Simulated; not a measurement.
Here is the system:

NiO:
```cif
data_Ni2O2
_chemical_formula_sum 'Ni2 O2'
_space_group_name_H-M_alt 'P 1'
_space_group_IT_number 1
_cell_length_a 5.11567
_cell_length_b 5.11567
_cell_length_c 5.11567
_cell_angle_alpha 33.760
_cell_angle_beta 33.760
_cell_angle_gamma 33.760
loop_
_space_group_symop_operation_xyz
  'x, y, z'
loop_
_atom_site_label
_atom_site_type_symbol
_atom_site_fract_x
_atom_site_fract_y
_atom_site_fract_z
_atom_site_occupancy
Ni1 Ni 0.00000 0.00000 0.00000 1
O1 O 0.25000 0.25000 0.25000 1
Ni2 Ni 0.50000 0.50000 0.50000 1
O2 O 0.75000 0.75000 0.75000 1
```
Starting moments (μB, in the order of the atoms Ni O Ni O): 1.3 0.0 -1.3 0.0.

This is the PBE-relaxed structure.

**Question.** All from the unnamed program at the PBE level (PAW), unless another level is named. Estimate the electron effective mass.

**Answer.** 0.90, 0.97, 0.97 mₑ (principal values).

**Question.** And the band gap?

**Answer.** 0.94 eV (indirect).

**Question.** Give the formation energy from the elements (no fitted shifts).

**Answer.** -59 kJ/mol of atoms.

**Question.** Predict the weight of the conduction-edge state by species (Voronoi cells).

**Answer.** Ni 86 %, O 14 %.

Space group R-3m (nearly rock salt). The cell lies within 0.08 Å of space group Fm-3m (rock salt), so the lower symmetry may be a remainder of the relaxation or due to the spin order. The PBE relaxation kept the symmetry of its start, as lowered by the spin order. Spin order of the final state: antiferromagnetic, chosen from 4 collinear starts compared on coarse meshes (ties went to the first, and starts can fall back to one state), not a proven ground state. Textbook magnetic order: antiferromagnetic. No Hubbard U is applied. The references are the lowest solids computed at this level, not always the standard phases (solids in place of the gases).

Potentials: the later of the program's two PAW sets.
